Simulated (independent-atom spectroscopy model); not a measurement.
Simulated ion backscattering from a thin film (Rutherford cross sections with L'Ecuyer screening, mean atomic weights, no energy loss or resonances); ideal resolution, and atoms about as light as the ion give no peak. Conditions: 2 MeV ⁴He ions, scattering angle 165°.

Q: Which composition gives this spectrum?

```
energy (keV)  relative intensity
        1508                65.8
        1610               100.0
```

In this model the signal per atom, relative to the largest, is 0.658 for the peak at 1508, 1.00 for the peak at 1610.

A. Fe₁₃Ge₃
B. FeGe
C. Fe₃Ge
D. Fe₇Ge₄

A: B. Assignments: 1508 Fe, 1610 Ge. Intensity over signal per atom gives Fe 65.8/0.658 ≈ 100, Ge 100.0/1.00 ≈ 100, in the ratio 1 : 1.
